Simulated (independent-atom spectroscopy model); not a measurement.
Electron backscattering and penetration of Eu₂MnP₃Pt₇

Material: Eu₂MnP₃Pt₇, density 13.201 g/cm³ (from a DFT-relaxed cell). Monte Carlo simulation with 6000 electron tracks, free-atom Dirac elastic cross sections and the Joy-Luo stopping power; no straggling, secondaries or channelling.

Beam tilt 0° from the normal.

```
beam (keV)  backscatter coefficient  mean exit energy / beam energy  depth holding 99 % of tracks (nm)  median deposition depth (nm)  radius holding 90 % of exits (nm)
         3                     0.42                            0.74                                 50                            14                                 22
        15                     0.45                            0.76                                480                           140                                240
        25                     0.45                            0.77                               1100                           310                                540
```

Run: 1.4 s of CPU time on 1 thread of Intel(R) Xeon(R) Processor @ 2.60GHz (shared host), peak memory 0.87 GiB.
